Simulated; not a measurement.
According to PBE+D3(BJ) in a plane-wave PAW code, AlN in the rock salt structure (Fm-3m) relaxes to a = 4.034 Å. Al has 6 nearest neighbours from 2.02 Å (octahedral); N has 6 nearest neighbours from 2.02 Å (octahedral). Its formation energy from the elements is -1.34 eV/atom, with no fitted shifts.

The Kohn–Sham gap is 4.69 eV (indirect). The valence maximum lies at Γ and the conduction minimum at X (3 equivalent valleys). Electrons at the band edge weigh 0.34, 0.34, 0.58 mₑ (principal values).

An equation-of-state fit gives a bulk modulus of 264 GPa.

This is a known high-pressure phase of the composition, computed here at zero pressure and temperature. The PBE+D3(BJ) relaxation kept the symmetry of its start; whether a distortion lowers the energy is not shown. The volume moved by -38 % from the start of the relaxation. The references are the lowest solids computed at this level, not always the standard phases (solids in place of the gases).

Potentials: the earlier of the program's two PAW sets.
